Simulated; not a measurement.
**A decomposition energy, worked out: Zr2TlAs2**

These are results of DFT PBE, scalar-relativistic, plane waves, PAW, not measurements. Settings: cutoff 420 eV, Γ-centred meshes spaced at most about 0.3 Å⁻¹, and about 0.25 Å⁻¹ or finer for metals (2π included), Gaussian smearing. No spin polarisation.

Energies over the elements count from the elements' standard structures at the same level, with no fitted energy shifts.

These are static total energies at zero pressure. These runs have no spin–orbit coupling, which can matter for Tl. The reference form of As is held partly by dispersion forces, which this level lacks.

A trial structure of Zr2TlAs2 (reached from: Tl between sheets of the PRh type, stage 1; relaxed: space group P-4m2 (No. 115), a = 4.698 Å, c = 7.241 Å) has a formation energy of -0.418 eV/atom. At its composition the lowest mixture among the elements and 8 reference phases computed alike (others may be missing) consists of these:

| phase | source | ΔE_f (eV/atom) |
| --- | --- | --- |
| Tl (solid) | element | -0.006 |
| ZrAs (P6_3/mmc) | Materials Project | -1.167 |

The lowest database cell of Tl (-0.006) lies slightly below the reference, hence the non-zero entry.

Q: Write the balanced decomposition and find its energy per atom, per formula unit and per mole of formula units.

A: Balancing Zr, Tl and As gives Zr2TlAs2 → Tl + 2 ZrAs. The left side holds 5 atoms, and the products take 1/5 (Tl) and 4/5 (ZrAs) of them. The mixture therefore lies at 1/5 × (-0.006) + 4/5 × (-1.167) = -0.935 eV/atom. The reaction energy is -0.935 − (-0.418) = -0.517 eV/atom. Times 5 atoms that is -2.585 eV per Zr2TlAs2, and times 96.485 it is -249 kJ per mole of Zr2TlAs2. Decomposition is downhill, so the trial structure is unstable against this mixture.
